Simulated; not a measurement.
Input:

Input:
```yaml
crystal:
  lattice:
    - [0.0, 1.86242, 1.86242]
    - [1.86242, 0.0, 1.86242]
    - [1.86242, 1.86242, 0.0]
  atoms:
    - { symbol: N, position: [0.75, 0.75, 0.75] }
    - { symbol: B, position: [0.0, 0.0, 0.0] }
kpoints:
  mp_grid: { grid: [11, 11, 11] }
basis: { xc_grid: 2 }
hamiltonian:
  xc: pbe
  pseudopotentials: { kind: paw }
scf:
  occupations: { method: gaussian, width: 0.05 }
relax:
  f_tol: 0.02
  max_steps: 150
  cell: {}
output: { eigenvalues: true }
```

Output (shortened):

```
Pseudopotential: N, paw, valence charge 5
Pseudopotential: B, paw, valence charge 3
Functional definition: PBE
Crystal: 2 atoms, lattice volume = 12.920 Å³
Basis set: ecut = 420 eV, 259 PW (Γ), exchange–correlation on 36×36×36 points (8 copies of the dense FFT grid, shifted against one another)
Bands: 8, of which v1, the nominal top of the filled ones, is band 4 counted from 1 (3 counted from 0)
Symmetry: 24 space group operations
Space group: F-43m (ITA 216), of the structure as read, at distance tolerance 2.3e-5 Å
k-points: 56 of 1331 (time reversal used)
SCF 1 converged in 6 iterations: F = -542.187777 eV  dr2 = 3.23e-10
relax step   1: F+E_penalty+E_count = -542.18777710 eV  Δ(F+E_penalty+E_count) = +0.000e0 eV  max|allowed force component| = 4.441e-16 eV/Å  Δτ_max = 0.0000 Å  P = -26.091 GPa  Ω = 12.920 Å³  (6 SCF iters, dr2 threshold 1.00e-7 eV, accepted)
Crystal: 2 atoms, lattice volume = 12.307 Å³
SCF 2 converged in 6 iterations: F = -542.264076 eV  dr2 = 5.44e-11
relax step   2: F+E_penalty+E_count = -542.26407566 eV  Δ(F+E_penalty+E_count) = -7.630e-2 eV  max|allowed force component| = 1.758e-16 eV/Å  Δτ_max = 0.0000 Å  P = -11.147 GPa  Ω = 12.307 Å³  energy of the carried Pulay correction = +3.955e-3 eV  (6 SCF …
Crystal: 2 atoms, lattice volume = 11.886 Å³
SCF 3 converged in 5 iterations: F = -542.280274 eV  dr2 = 1.40e-9
relax step   3: F+E_penalty+E_count = -542.28027442 eV  Δ(F+E_penalty+E_count) = -1.620e-2 eV  max|allowed force component| = 2.082e-16 eV/Å  Δτ_max = 0.0000 Å  P = +1.289 GPa  Ω = 11.886 Å³  energy of the carried Pulay correction = +6.782e-3 eV  (5 SCF …
Crystal: 2 atoms, lattice volume = 11.929 Å³
SCF 4 converged in 4 iterations: F = -542.280149 eV  dr2 = 1.28e-8
relax step   4: F+E_penalty+E_count = -542.28014868 eV  Δ(F+E_penalty+E_count) = +1.257e-4 eV  max|allowed force component| = 5.956e-17 eV/Å  Δτ_max = 0.0000 Å  P = -0.054 GPa  Ω = 11.929 Å³  energy of the carried Pulay correction = +6.493e-3 eV  (4 SCF …
Crystal: 2 atoms, lattice volume = 11.927 Å³
SCF 5 converged in 3 iterations: F = -542.280161 eV  dr2 = 1.62e-9
relax step   5: F+E_penalty+E_count = -542.28016054 eV  Δ(F+E_penalty+E_count) = -1.186e-5 eV  max|allowed force component| = 1.665e-16 eV/Å  Δτ_max = 0.0000 Å  P = +0.001 GPa  Ω = 11.927 Å³  energy of the carried Pulay correction = +6.505e-3 eV  (3 SCF …
Crystal: 2 atoms, lattice volume = 11.927 Å³
SCF 6 converged in 5 iterations: F = -542.275855 eV  dr2 = 1.46e-11
relax step   6: F+E_penalty+E_count = -542.27585465 eV  Δ(F+E_penalty+E_count) = +4.306e-3 eV  max|allowed force component| = 1.862e-16 eV/Å  Δτ_max = 0.0000 Å  P = -0.661 GPa  Ω = 11.927 Å³  stress off target by 6.61e-1 GPa  SCF on the basis re-selected at …
Crystal: 2 atoms, lattice volume = 11.906 Å³
SCF 7 converged in 4 iterations: F = -542.276033 eV  dr2 = 2.99e-9
relax step   7: F+E_penalty+E_count = -542.27603270 eV  Δ(F+E_penalty+E_count) = -1.781e-4 eV  max|allowed force component| = 1.249e-16 eV/Å  Δτ_max = 0.0000 Å  P = -0.009 GPa  Ω = 11.906 Å³  energy of the carried Pulay correction = +1.349e-4 eV  (4 SCF …
Crystal: 2 atoms, lattice volume = 11.906 Å³
SCF 8 converged in 4 iterations: F = -542.275918 eV  dr2 = 6.87e-12
relax step   8: F+E_penalty+E_count = -542.27591821 eV  Δ(F+E_penalty+E_count) = +1.145e-4 eV  max|allowed force component| = 7.170e-17 eV/Å  Δτ_max = 0.0000 Å  P = -0.019 GPa  Ω = 11.906 Å³  stress off target by 1.94e-2 GPa  SCF on the basis re-selected at …
SCF converged after 4 iterations
Stability not checked: this state was not tested for a lower state beside it, because too few of the mixer's solves of this state at the end of the SCF gave a …
Free energy (F): -542.275918 eV
Harris-Foulkes:  -542.275918 eV  (|F-HF|=3.98e-12)
Internal energy: -542.275918 eV  (E = F + TS)
E sigma→0 (E₀):  -542.275918 eV
Fermi energy:    13.332484 eV
--- Per-component energies (eV) ---
  E_band       = 25.729603
  E_kinetic    = 185.138217
  E_local      = -176.095993  (includes V_loc(G=0)·N_el)
  E_nonlocal   = 56.517129
  E_hartree    = 49.318369
  E_xc         = -93.328845
  E_vxc        = -116.075727  (∫ρ·V_xc dr)
  E_paw        = -206.404861  (= ΣΔE_a)
  E_vpaw       = -22.390856  (= ΣTr[D̂ρ^β])
  E_aug_tail   = 0.000103  (compensation charges beyond the density's cutoff)
  E_ewald      = -357.420037
  E_smearing   =  0.000000  (= −TS)
  E_closure    = 0.000000  (closes the sum)
  Σ components = -542.275918   (vs F -542.275918, Δ=0.00e0)
--- Forces (eV/Å), atoms counted from 1 ---
  atom   1  N      0.00000000     0.00000000     0.00000000
  atom   2  B      0.00000000     0.00000000     0.00000000
  max |Σ_I F_I| component: 1.53e-16 eV/Å
--- Stress (GPa, compression-positive) ---
       -0.019417       0.000000       0.000000
        0.000000      -0.019417       0.000000
        0.000000       0.000000      -0.019417
  P = ⅓ Tr σ = -0.0194 GPa (-0.194 kbar)
--- Band table (eV; the first three rows and the last of 56) ---
  k-point 0: bands = ["-9.0902", "11.0499", "11.0499", "11.0499", "19.8421", "19.8421", "19.8421", "21.2409"]
  k-point 1: bands = ["-8.8904", "9.9873", "10.8397", "10.8397", "20.0607", "20.1609", "20.1609", "21.9192"]
  k-point 2: bands = ["-8.3001", "7.6214", "10.3445", "10.3445", "20.3754", "20.8673", "20.8673", "23.4222"]
  k-point 55: bands = ["-3.3328", "3.3294", "3.8074", "5.3709", "20.3091", "24.0503", "25.4231", "26.3576"]
--- Relaxed structure (6 steps of the walk, 6 accepted, 2 SCFs on fresh bases) ---
  F+E_penalty+E_count = -542.27591821 eV   max|allowed force component| = 7.170e-17 eV/Å   (the final SCF, on the basis selected at the relaxed cell)
  cell:  # Å, volume = 11.9063 Å³
    - [0.0, 1.8123781161854369, 1.8123781161854369]
    - [1.8123781161854369, 0.0, 1.8123781161854369]
    - [1.8123781161854369, 1.8123781161854369, 0.0]
  atoms:
    - { symbol: N, position: [0.75, 0.75, 0.75] }
    - { symbol: B, position: [0.0, 0.0, 0.0] }
```

Cost: very roughly 6 core-seconds on shared cores.

The cell was relaxed with PBE under the symmetry of its start.

Potentials: the later of the program's two PAW sets.

The program is a plane-wave DFT code.
